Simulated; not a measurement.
CoAuO₂ (R-3m) from a database structure, relaxed with r2SCAN, was run in a PAW code under altered settings. All numbers are computed, without spin polarisation but where a row says otherwise.

```
Co Au O
1.0
     1.44155    0.83228    6.08425
    -1.44155    0.83228    6.08425
     0.00000   -1.66456    6.08425
Co Au O
1 1 2
Direct
  0.50000 0.50000 0.50000
  0.00000 0.00000 0.00000
  0.88518 0.88518 0.88518
  0.11482 0.11482 0.11482
```

The base run's other keys:
```yaml
kpoints:
  mp_grid: { grid: [4, 4, 4] }
hamiltonian:
  xc: hse06
scf:
  occupations: { method: fixed }
  n_extra_bands: 5
```

It takes 27 iterations with 867 plane waves at 420 eV and 13 k points, and leaves a mean stress of +0.60 GPa. The gap over this mesh is 1.866 eV. It ran on 4 threads of Arm Neoverse N1 (shared host).

Outcomes, with energy and stress as changes against the base:
```
                                 setting    outcome  ΔF (meV/atom)  Δ mean stress (GPa)  gap on the mesh (eV)  iterations  wall time
PBE hybrid, exx coeff 0.1, omega 0.3 1/Å  converged              –                 +4.2                 1.062          18       16 s
PBE hybrid, exx coeff 0.5, omega 0.5 1/Å  converged              –                 -3.4                 2.257          30       21 s
PBE hybrid, exx coeff 0.2, omega 0.1 1/Å  converged              –                 +1.1                 1.860          26       19 s
PBE hybrid, exx coeff 1.5, omega 0.1 1/Å    refused              –                    –                     –           –     0.04 s
          scf.occupations: gaussian 0.05  converged            0.0                  0.0                 1.866          27       19 s
```
A dash marks a value that wasn't obtained or can't be compared. Stress is positive in compression. The base took 20 s.

- PBE hybrid, exx coeff 0.1, omega 0.3 1/Å. That is 10 % exact exchange, screened with ω = 0.3 1/Å, against HSE06's 25 % screened at 0.208 1/Å. The mean stress moves by +4.2 GPa and the gap on the mesh by -0.805 eV (to 1.062). Totals of different functionals aren't comparable.
- PBE hybrid, exx coeff 0.5, omega 0.5 1/Å. That is 50 % exact exchange, screened with ω = 0.5 1/Å, against HSE06's 25 % screened at 0.208 1/Å. The mean stress moves by -3.4 GPa and the gap on the mesh by +0.390 eV (to 2.257). Totals of different functionals aren't comparable.
- PBE hybrid, exx coeff 0.2, omega 0.1 1/Å. That is 20 % exact exchange, screened with ω = 0.1 1/Å, against HSE06's 25 % screened at 0.208 1/Å. The mean stress moves by +1.1 GPa and the gap on the mesh by -0.006 eV (to 1.860). Totals of different functionals aren't comparable. The program warns that on this mesh the truncation of the exchange isn't bounded, so part of the change can be an error of the mesh.
- PBE hybrid, exx coeff 1.5, omega 0.1 1/Å. It is rejected at once. Error: invalid value for `hamiltonian.xc.exx.coeff`: must be finite and in (0, 1]; got 1.5

Within 1 meV an atom, 0.1 GPa and 0.005 eV of the base stay: scf.occupations: gaussian 0.05.

No spin-orbit coupling is included; it can move band edges with weight on the heavy atoms by tenths of an eV.

The program warns that its thresholds are loose for a hybrid's stress.

The meshes of the hybrids are coarse, so their gaps aren't converged to the digits shown.
